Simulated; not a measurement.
A run. Input:

Input:
```yaml
crystal:
  lattice:
    - [-1.5871776251, 1.5871776251, 3.8889833668]
    - [1.5871776251, -1.5871776251, 3.8889833668]
    - [1.5871776251, 1.5871776251, -3.8889833668]
  atoms:
    - { symbol: Si, position: [0.66478472, 0.66478472, 0.0] }
    - { symbol: Si, position: [0.33521528, 0.33521528, 0.0] }
    - { symbol: Mo, position: [0.0, 0.0, 0.0] }
kpoints:
  mp_grid: { grid: [18, 18, 18] }
hamiltonian:
  xc: lda
  pseudopotentials: { paw: { folder: ./paw }, kind: paw }
scf:
  occupations: { method: fermi_dirac, width: 0.1 }
phonons:
  method: dfpt
  response_accuracy: low
  eigenvectors: true
  rigid_motions: translations
```

Output (shortened):

```
Pseudopotential: Si, paw, valence charge 4
Pseudopotential: Mo, paw, valence charge 14
Functional definition: SPW92
Crystal: 3 atoms, lattice volume = 39.187 Å³
Basis set: ecut = 420 eV, 769 PW (Γ), exchange–correlation on 64×64×64 points (8 copies of the dense FFT grid, shifted against one another)
Bands: 15, of which v1, the nominal top of the filled ones, is band 11 counted from 1 (10 counted from 0)
Symmetry: 16 space group operations
k-points: 865 of 5832 (irreducible under 4 space group operations, time reversal used)
SCF iter   1: F=—  HF=-6063.179247 eV  |F-HF|=—  |Δ(HF+E_count)|=         —  Δρ=9.25e-2  dr2=5.01e0  ethr=3.10e-3  ⟨swp⟩=5.7  Hψ=76411  notcnv=0
preconditioner: auto → Kerker (q_TF=auto, 2.478 Å⁻¹)
SCF iter   2: F=—  HF=-6062.025909 eV  |F-HF|=—  |Δ(HF+E_count)|=    1.15e0  Δρ=3.08e-2  dr2=2.62e-1  ethr=3.10e-3  ⟨swp⟩=2.4  Hψ=32408  notcnv=0
SCF iter   3: F=—  HF=-6061.972387 eV  |F-HF|=—  |Δ(HF+E_count)|=   5.35e-2  Δρ=1.43e-2  dr2=5.67e-2  ethr=1.19e-3  ⟨swp⟩=2.2  Hψ=19269  notcnv=0
SCF iter   4: F=—  HF=-6061.959471 eV  |F-HF|=—  |Δ(HF+E_count)|=   1.29e-2  Δρ=2.40e-3  dr2=2.24e-3  ethr=2.58e-4  ⟨swp⟩=2.7  Hψ=20905  notcnv=0
SCF iter   5: F=—  HF=-6061.958821 eV  |F-HF|=—  |Δ(HF+E_count)|=   6.50e-4  Δρ=3.38e-4  dr2=8.32e-5  ethr=1.02e-5  ⟨swp⟩=2.8  Hψ=21410  notcnv=0
SCF iter   6: F=—  HF=-6061.958804 eV  |F-HF|=—  |Δ(HF+E_count)|=   1.62e-5  Δρ=3.58e-5  dr2=8.87e-7  ethr=3.78e-7  ⟨swp⟩=2.3  Hψ=16601  notcnv=0
SCF iter   7: F=—  HF=-6061.958805 eV  |F-HF|=—  |Δ(HF+E_count)|=   4.84e-7  Δρ=5.99e-6  dr2=1.73e-8  ethr=4.03e-9  ⟨swp⟩=2.3  Hψ=17922  notcnv=0
SCF iter   8: F=—  HF=-6061.958805 eV  |F-HF|=—  |Δ(HF+E_count)|=   2.41e-9  Δρ=9.19e-7  dr2=2.28e-10  ethr=7.87e-11  ⟨swp⟩=2.5  Hψ=21614  notcnv=0
SCF iter   9: F=-6061.958805 eV  HF=-6061.958805 eV  |F-HF|=4.55e-12  |Δ(HF+E_count)|=  7.19e-11  Δρ=1.46e-7  dr2=5.61e-12  ethr=1.00e-12  ⟨swp⟩=5.7  Hψ=56208  notcnv=0
the search or the solves at the SCF's close seem to have found levels that the self-consistency loop had missed (the run counts 1) …
SCF 1 converged in 9 iterations: F = -6061.958805 eV  dr2 = 5.61e-12
DFPT response loops at Γ: preconditioner auto → Kerker (q_TF=auto, 2.478 Å⁻¹) (partly filled bands, converged f_vac=0.000) …
SCF converged after 9 iterations
Free energy (F): -6061.958805 eV
Harris-Foulkes:  -6061.958805 eV  (|F-HF|=4.55e-12)
Internal energy: -6061.949358 eV  (E = F + TS)
E sigma→0 (E₀):  -6061.954081 eV
Entropy (-TS):   -0.009447 eV (-3.149 meV/atom)
Fermi energy:    16.186660 eV
--- Per-component energies (eV) ---
  E_band       = -41.714086
  E_kinetic    = 515.376158
  E_local      = -1120.247756  (includes V_loc(G=0)·N_el)
  E_nonlocal   = 200.100078
  E_hartree    = 426.765771
  E_xc         = -292.783327
  E_vxc        = -322.785649  (∫ρ·V_xc dr)
  E_paw        = -4070.176386  (= ΣΔE_a)
  E_vpaw       = -167.688586  (= ΣTr[D̂ρ^β])
  E_aug_tail   = 0.000137  (compensation charges beyond the density's cutoff)
  E_ewald      = -1721.625510
  E_core_change = 0.641477  (= ΣΔE_core)
  E_smearing   = -0.009447  (= −TS)
  E_closure    = 0.000000  (closes the sum)
  Σ components = -6061.958805   (vs F -6061.958805, Δ=0.00e0)
  [band-id]    e_kinetic+e_local+e_nonlocal+2·e_hartree+e_vxc+e_vpaw+e_augmentation_tail = -41.714077   (vs E_band -41.714086, Δ=9.21e-6)
--- Band table (eV; the first three rows and the last of 865) ---
  k-point 0: bands = ["-44.3501", "-18.5762", "-18.4797", "-18.4797", "2.6241", "9.6644", "12.8183", "12.9954", "13.5215", "13.5215", "16.5796", "19.3943", "19.4801", "19.7781", "19.7781"]
  k-point 1: bands = ["-44.3488", "-18.5745", "-18.4883", "-18.4870", "2.7222", "9.7531", "12.3933", "13.0259", "13.2677", "13.9850", "16.1952", "19.1476", "19.6055", "19.6534", "19.8278"]
  k-point 2: bands = ["-44.3452", "-18.5696", "-18.5127", "-18.5080", "3.0121", "10.0014", "11.8352", "12.6556", "13.1204", "14.5906", "15.2831", "18.6724", "19.5962", "19.9357", "19.9472"]
  k-point 864: bands = ["-44.3494", "-18.6043", "-18.4817", "-18.4817", "4.5790", "5.9653", "12.5151", "13.9387", "15.5949", "15.5949", "15.7444", "15.7444", "16.7198", "20.9946", "21.5001"]
--- Phonons (Γ-DFPT): 4 representative perturbations + reference, on 865 of 5832 k-points (Σ response iterations 12) ---
  ASR residual: 1.913e-4 → 0.000e0 eV/Å²; symmetrization residual: 1.484e-5 eV/Å²
  ASR residual per site (eV/Å²): 4.94e-5 4.94e-5 1.91e-4
  Γ frequencies (cm⁻¹): 0.00 0.00 0.00 279.93 279.93 320.64 332.76 332.76 438.91
  non-analytic LO–TO correction: not included (Born effective charges unavailable; polar crystals: no LO–TO splitting at Γ)
```

Cost: roughly 5 core-minutes on shared cores.

Space group I4/mmm (MoSi2 or CaC2 type). The LDA relaxation kept the symmetry of its start. The run is not spin-polarised. As this level gives no gap, phonon frequencies hold no LO–TO term and depend on the k-mesh and smearing (Fermi–Dirac, 0.1 eV here). Scalar-relativistic: spin–orbit coupling is off unless named, which matters more the heavier the elements.

Potentials: the earlier of the program's two PAW sets. The files were generated under PBE; for other functionals the program regenerates the frozen cores, and for LDA and PBEsol the local potential too.

The program is a plane-wave DFT code.
